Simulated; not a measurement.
The calculation used DFT PBE, scalar-relativistic, plane waves, PAW. All cells share a 420 eV cutoff and Γ-centred k meshes spaced about 0.3 Å⁻¹ or finer (0.25 for metals, 2π included). No spin polarisation.

A search for Rb₂PbO₂ relaxed 24 candidates briefly (structure types from databases with the species swapped and random cells on Wyckoff sites, of up to 10 atoms) and refined the best few, then tested the leader with random kicks and phonons.

The zero of energy is the elements' standard structures at the same level (O₂ as a molecule); no fitted shifts are applied.

Question: What did the search find?

Answer: Space group Cmcm (No. 63), orthorhombic, a = 5.978 Å, b = 6.877 Å, c = 13.741 Å. Rb is surrounded by 2 O at 2.76–2.84 Å, 2 O at 3.14 Å, 3 Rb at 3.74–3.76 Å and 3 Pb at 3.76–3.82 Å; Pb has 2 O at 2.12 Å and 6 Rb at 3.76–3.82 Å; O is surrounded by 1 Pb at 2.12 Å, 2 Rb at 2.76–2.84 Å and 2 Rb at 3.14 Å. It came from a cell built on the sites of a database cell of Er2NiAs2 (P6_3mc), after a further fall when its atoms were moved at random. Its energy over the elements is −1.053 eV/atom, and it has a gap of 1.76 eV on the mesh. It still has imaginary phonons, to 66i cm⁻¹, so a distorted form should lie lower. With its atoms moved at random it came back. 1 other screened cell within 0.15 eV/atom of the leader went unrefined.

```cif
data_structure
_symmetry_space_group_name_H-M 'P 1'
_symmetry_Int_Tables_number 1
_cell_length_a 4.5562
_cell_length_b 4.5562
_cell_length_c 13.7412
_cell_angle_alpha 90.000
_cell_angle_beta 90.000
_cell_angle_gamma 98.000
_cell_volume 282.48
loop_
_atom_site_label
_atom_site_type_symbol
_atom_site_fract_x
_atom_site_fract_y
_atom_site_fract_z
_atom_site_occupancy
Rb1 Rb 0.27901 0.72099 0.41938 1
Rb2 Rb 0.72099 0.27901 0.91938 1
Rb3 Rb 0.27901 0.72099 0.08062 1
Rb4 Rb 0.72099 0.27901 0.58062 1
Pb1 Pb 0.15001 0.84999 0.75000 1
Pb2 Pb 0.84999 0.15001 0.25000 1
O1 O 0.32914 0.67086 0.62478 1
O2 O 0.67086 0.32914 0.12478 1
O3 O 0.67086 0.32914 0.37522 1
O4 O 0.32914 0.67086 0.87522 1
```

It is the lowest that this search found, not a proven ground state; larger cells weren't tried, and a mixture of other phases may lie lower. These runs have no spin–orbit coupling, which can matter for Pb. Kohn–Sham gaps at this level usually fall short of measured ones. The missing spin–orbit coupling can work the other way here. The runs of the search kept here took about 210 CPU minutes on Arm Neoverse V2, a shared host. Some candidate types were left out of the draw beforehand, so a known form may be missing.
